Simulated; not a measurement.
Simulated powder pattern, Cu Kα, λ = 1.54184 Å (kinematic, ideal powder, no thermal factors, no anomalous dispersion; the 30 strongest lines at most, above 1 %, up to 2θ = 90°):

| 2θ (°) | d (Å) | I/Imax (%) |
|---|---|---|
| 20.61 | 4.310 | 100 |
| 36.09 | 2.488 | 40 |
| 47.15 | 1.928 | 18 |
| 51.97 | 1.760 | 17 |
| 56.49 | 1.629 | 20 |
| 60.78 | 1.524 | 8.0 |
| 64.90 | 1.437 | 9.9 |
| 72.77 | 1.300 | 4.8 |
| 80.32 | 1.195 | 11 |
| 87.69 | 1.113 | 6.1 |

The pattern belongs to a structure relaxed with PBE in a plane-wave PAW code.

**Question.** Which compound is it?
A) MoP, P-6m2 (Mo on 1a, P on 1d)
B) P, I4_132 (P on 8a)
C) BP, NiAs type
D) InP, NiAs type

**Answer.** B, P, I4_132 (P on 8a)

**Question.** Give the lattice parameters.

**Answer.** a = 6.095 Å.

The start of the workflow was typed in or built on a structure type; neither database checked (COD, Materials Project) lists it. It is not the phase usual at ambient conditions (space group No. 64). The cell was relaxed with PBE under the symmetry of its start; its stability against distortions is not shown here. The volume moved by 35 % from the start of the relaxation.

Potentials: the later of the program's two PAW sets.
